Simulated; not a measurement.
input.yaml

```yaml
crystal:
  lattice:
    - [-1.7999584512, 1.7999584512, 3.7460332896]
    - [1.7999584512, -1.7999584512, 3.7460332896]
    - [1.7999584512, 1.7999584512, -3.7460332896]
  atoms:
    - { symbol: Si, position: [0.0, 0.0, 0.0] }
    - { symbol: Rh, position: [0.75, 0.25, 0.5] }
    - { symbol: Rh, position: [0.25, 0.75, 0.5] }
    - { symbol: Rh, position: [0.5, 0.5, 0.0] }
basis:
  ecutwfc: 420
kpoints:
  mp_grid: { grid: [16, 16, 16] }
hamiltonian:
  xc: lda
scf:
  occupations: { method: gaussian, width: 0.1 }
output:
  forces: true
  stress: true
  eigenvalues: true
```

It can be run as
```bash
dft run input.yaml --threads 1 --pin off --backend cpu --events-out ev --progress --plain --runs-dir out  # memory cap (--max-ram) not shown
```

Level of theory: DFT LDA, scalar-relativistic, plane waves, PAW.

Part of what the program printed, abridged:

```
Pseudopotentials: kind: paw
Pseudopotential: Si, paw, valence charge 4, recommended cutoff 420 eV (normal)
Pseudopotential: Rh, paw, valence charge 17, recommended cutoff 420 eV (normal)
Functional definition: SPW92
Crystal: 4 atoms, lattice volume = 48.546 Å³
Basis set: ecut = 420 eV, 953 PW (Γ)
Bands: 33, of which v1, the nominal top of the filled ones, is band 28 counted from 1 (27 counted from 0)
Symmetry: 16 space group operations
Space group: I4/mmm (ITA 139), of the structure as read, at distance tolerance 3.6e-5 Å
k-points: 349 of 4096
Initial density: superposition of atomic densities (neutral atoms: chi_scale 0, normalization atom), corrected by the library's trained network
Initial wavefunctions: pseudopotential atomic-orbital guess
Functional: x = slater, c = lda
SCF iter   1: F=—  HF=-19445.845501 eV  |F-HF|=—  |Δ(HF+E_count)|=         —  Δρ=1.33e-2  dr2=6.07e-2  ethr=1.77e-3  ⟨swp⟩=5.2  Hψ=43960  notcnv=0
SCF iter   2: F=—  HF=-19445.835807 eV  |F-HF|=—  |Δ(HF+E_count)|=   9.69e-3  Δρ=6.58e-3  dr2=1.32e-2  ethr=1.10e-4  ⟨swp⟩=1.0  Hψ=14309  notcnv=0
SCF iter   3: F=—  HF=-19445.833094 eV  |F-HF|=—  |Δ(HF+E_count)|=   2.71e-3  Δρ=9.51e-4  dr2=2.00e-4  ethr=2.39e-5  ⟨swp⟩=2.1  Hψ=14954  notcnv=0
SCF iter   4: F=—  HF=-19445.833073 eV  |F-HF|=—  |Δ(HF+E_count)|=   2.09e-5  Δρ=1.25e-4  dr2=5.61e-6  ethr=3.63e-7  ⟨swp⟩=2.4  Hψ=18488  notcnv=0
SCF iter   5: F=—  HF=-19445.833072 eV  |F-HF|=—  |Δ(HF+E_count)|=   1.62e-6  Δρ=3.70e-5  dr2=5.32e-7  ethr=1.02e-8  ⟨swp⟩=2.1  Hψ=17872  notcnv=0
SCF iter   6: F=-19445.833071 eV  HF=-19445.833071 eV  |F-HF|=6.37e-9  |Δ(HF+E_count)|=   1.31e-7  Δρ=6.53e-6  dr2=1.17e-8  ethr=1.82e-10  ⟨swp⟩=6.6  Hψ=45080  notcnv=0
SCF 1 converged in 6 iterations: F = -19445.833071 eV  dr2 = 1.17e-8
SCF converged after 6 iterations
Free energy (F): -19445.833071 eV
Harris-Foulkes:  -19445.833071 eV  (|F-HF|=6.37e-9)
Internal energy: -19445.808429 eV  (E = F + TS)
E sigma→0 (E₀):  -19445.820750 eV
Entropy (-TS):   -0.024642 eV (-6.161 meV/atom)
Fermi energy:    22.704650 eV
--- Per-component energies (eV) ---
  E_band       = -195.549052
  E_kinetic    = 1784.085814
  E_local      = -5275.702830  (includes V_loc(G=0)·N_el)
  E_nonlocal   = 1109.458813
  E_hartree    = 1954.147879
  E_xc         = -724.966025
  E_vxc        = -892.627584  (∫ρ·V_xc dr)
  E_paw        = -10880.377711  (= ΣΔE_a)
  E_vpaw       = -829.061654  (= ΣTr[D̂ρ^β])
  E_aug_tail   = 0.002346  (compensation charges beyond the density's cutoff)
  E_ewald      = -7414.408491
  E_core_change = 1.951777  (= ΣΔE_core)
  E_smearing   = -0.024642  (= −TS)
--- Forces (eV/Å), atoms counted from 1 ---
  atom   1  Si     0.00000000     0.00000000     0.00000000
  atom   2  Rh     0.00000000     0.00000000     0.00000000
  atom   3  Rh     0.00000000     0.00000000     0.00000000
  atom   4  Rh     0.00000000     0.00000000     0.00000000
--- Stress (GPa, compression-positive) ---
       27.205212       0.000000       0.000000
        0.000000      27.205212       0.000000
        0.000000       0.000000       6.733132
  P = ⅓ Tr σ = 20.3812 GPa (203.812 kbar)
--- Band table (eV; the first three rows and the last of 349) ---
  k-point 0: bands = ["-56.2661", "-56.0658", "-55.9595", "-24.5591", "-24.3550", "-24.3550", "-24.2709", "-24.2709", "-24.0054", "-23.8078", "-23.7150", "-23.7150", "10.7914", "15.7143", "15.8713", "16.4271", "17.1718", "17.1718", "18.1265", "18.6756", "18.6756", "20.1720", "21.0359", "21.2239", "21.8448", "21.8448", "22.0041", "22.7686", "24.3481", "26.3985", "26.3985", "26.6696", "30.3789"]
  k-point 1: bands = ["-56.2641", "-56.0649", "-55.9624", "-24.5604", "-24.3516", "-24.3303", "-24.2831", "-24.2718", "-23.9959", "-23.8102", "-23.7422", "-23.7132", "10.8893", "15.7995", "15.9559", "16.4164", "17.0847", "17.2306", "18.1643", "18.6220", "18.6699", "20.2012", "20.9458", "21.0615", "21.1767", "21.8256", "22.6510", "22.9833", "24.1418", "25.7698", "26.3564", "27.5951", "29.8272"]
  k-point 2: bands = ["-56.2583", "-56.0623", "-55.9706", "-24.5662", "-24.3393", "-24.3144", "-24.2748", "-24.2596", "-23.9718", "-23.8189", "-23.8181", "-23.7084", "11.1729", "16.0028", "16.2021", "16.2378", "17.0802", "17.3994", "18.2795", "18.4564", "18.6569", "20.0662", "20.2674", "21.0818", "21.1168", "21.6496", "22.3393", "23.7221", "24.1121", "25.3112", "26.1410", "28.6708", "28.8884"]
  k-point 348: bands = ["-56.2197", "-56.1128", "-55.9599", "-24.5149", "-24.5149", "-24.2266", "-24.1612", "-24.0760", "-24.0760", "-23.9947", "-23.7463", "-23.7463", "12.1818", "15.0364", "15.8693", "16.4303", "16.4634", "16.4634", "16.9675", "19.2285", "19.3151", "20.5079", "20.5079", "21.0399", "22.5938", "22.5938", "22.7121", "22.7121", "22.7661", "23.2594", "24.3451", "29.6281", "29.9405"]
```

The run converged.

The LDA single point behind this (4 atoms in its input) needed 22 s on one thread (processor not recorded). The program was a development build.
